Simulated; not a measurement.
## Ti: Zr on the Ti sites

These are results of an electronic-structure code, DFT PBE, scalar-relativistic, plane waves, PAW, not measurements. (420 eV cutoff, 14×8×8 k-mesh, Gaussian smearing of 0.10 eV, no spin polarisation)

Starting point, cell and atoms relaxed:

```
Ti
1.0
     1.46923    2.54478    0.00000
     0.00000    0.00000    4.65063
     4.40769   -2.54478    0.00000
Ti
4
Direct
  0.50000 0.25000 0.83333
  0.00000 0.25000 0.33333
  0.50000 0.75000 0.16667
  0.00000 0.75000 0.66667
```

Zr takes some of the 4 Ti sites (atoms counted from 1 in the order above); cell and atoms are relaxed within the symmetry of each ordered start. The mixing energy is per mixed site over the two end members in this structure and cell, which needn't be the stable phases, so a gain doesn't show that the mixture is stable. These are small ordered cells, not random alloys.

| x(Zr) | sites with Zr | ΔH_mix (meV/site) | V (Å³/atom) | excess V (%) | space group |
| --- | --- | --- | --- | --- | --- |
| 0.000 | none | 0.0 | 17.39 | 0.00 | P6_3/mmc (194) |
| 0.250 | 3 | ? | ? | ? | ? |
| 0.500 | 1 3 | 33.8 | 20.40 | 0.05 | Pmma (51) |
| 0.500 | 1 2 | 74.4 | 20.49 | 0.50 | P-6m2 (187) |
| 0.750 | 1 2 4 | ? | ? | ? | ? |
| 1.000 | all | 0.0 | 23.40 | 0.00 | P6_3/mmc (194) |

Fill in the row with Zr on sites 3.

ΔH_mix 49.2 meV/site; V 18.92 Å³/atom; excess V 0.17 %; space group Pmm2 (25).

Fill in the row with Zr on sites 1 2 4.

ΔH_mix 43.7 meV/site; V 21.94 Å³/atom; excess V 0.20 %; space group Pmm2 (25).

Cost: 6 runs of about 13 core-minutes in all, on Intel Xeon Platinum 8375C (Ice Lake) (shared hosts).